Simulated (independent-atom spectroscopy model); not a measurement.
X-ray reflectivity of SnO₂ / Si

Simulated: specular X-ray reflectivity by Parratt recursion with Névot-Croce roughness and Henke factors; no beam divergence or background; θ is the grazing angle of incidence, not 2θ. Photon energy 10000 eV; layers from the top.

```
layer  density (g/cm³)  thickness (nm)  roughness of its top (nm)
 SnO₂             6.44            37.4                       0.72
   Si             2.33       substrate                       0.11
```

(θ (°), log₁₀ R): (0.070, -0.01), (0.090, -0.02), (0.110, -0.02), (0.130, -0.03), (0.150, -0.03), (0.170, -0.04), (0.190, -0.05), (0.210, -0.06), (0.230, -0.08), (0.250, -0.11), (0.270, -0.19), (0.290, -0.65), (0.310, -0.69), (0.330, -1.27), (0.350, -1.24), (0.370, -1.18), (0.390, -1.83), (0.410, -1.82), (0.430, -1.53), (0.450, -1.82), (0.470, -2.65), (0.490, -2.07), (0.510, -1.90), (0.530, -2.24), (0.550, -3.16), (0.570, -2.45), (0.590, -2.22), (0.610, -2.49), (0.630, -3.48), (0.650, -2.91), (0.670, -2.53), (0.690, -2.66), (0.710, -3.39), (0.730, -3.59), (0.750, -2.88), (0.770, -2.83), (0.790, -3.26), (0.810, -4.85), (0.830, -3.34), (0.850, -3.05), (0.870, -3.24), (0.890, -4.15), (0.910, -4.07), (0.930, -3.37), (0.950, -3.32), (0.970, -3.75), (0.990, -6.31), (1.010, -3.84), (1.030, -3.52), (1.050, -3.66), (1.070, -4.41), (1.090, -4.65), (1.110, -3.85), (1.130, -3.74), (1.150, -4.05), (1.170, -5.10), (1.190, -4.36), (1.210, -3.95), (1.230, -4.00), (1.250, -4.48)

The reflectivity stays below one half from 0.29° on. Away from its ends the grid shows 11 minima deeper than 0.02 in log₁₀ R, and log₁₀ R is -4.5 at 1.25°.
